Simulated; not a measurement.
NbZn3 under pressure

Computed with DFT r2SCAN, scalar-relativistic, plane waves, PAW. Run with 500 eV cutoff, 10×10×10 k-mesh, Gaussian smearing of 0.10 eV, no spin polarisation.

Starting point, cell and atoms relaxed:

```
CELL_PARAMETERS angstrom
3.90158 0.00000 0.00000
0.00000 3.90158 0.00000
0.00000 0.00000 3.90158
ATOMIC_POSITIONS crystal
Nb 0.00000 0.00000 0.00000
Zn 0.00000 0.50000 0.50000
Zn 0.50000 0.00000 0.50000
Zn 0.50000 0.50000 0.00000
```

Cell and atoms are relaxed at each pressure within the symmetry of the start, at zero temperature, so transitions that lower the symmetry aren't seen. The k-mesh given is that at zero pressure and may differ at others. a, b and c are the lengths of the cell vectors above.

```tsv
P (GPa)	V (Å³/atom)	V/V0	a (Å)	b (Å)	c (Å)
-1	14.96	1.007	3.911	3.911	3.911
0	14.85	1.000	3.902	3.902	3.902
1	14.74	0.993	3.892	3.892	3.892
4	14.44	0.972	3.865	3.865	3.865
12	13.78	0.928	3.806	3.806	3.806
25	12.97	0.874	3.730	3.730	3.730
50	11.89	0.801	3.623	3.623	3.623
90	10.78	0.726	3.507	3.507	3.507
```

(1) What bulk modulus and pressure derivative fit these points?

## Answers

(1) A third-order Birch–Murnaghan fit gives B0 = 137 GPa and B0' = 4.4.

Timing: 8 of the runs behind this (inputs of 4 atoms) took 17 to 58 s of wall time each (median 46 s), on one thread of Arm Neoverse V2 or virtual AMD Turin (Zen 5). Among them: r2SCAN cell relaxation, 57 s. The hosts were shared, and the program was a development build.
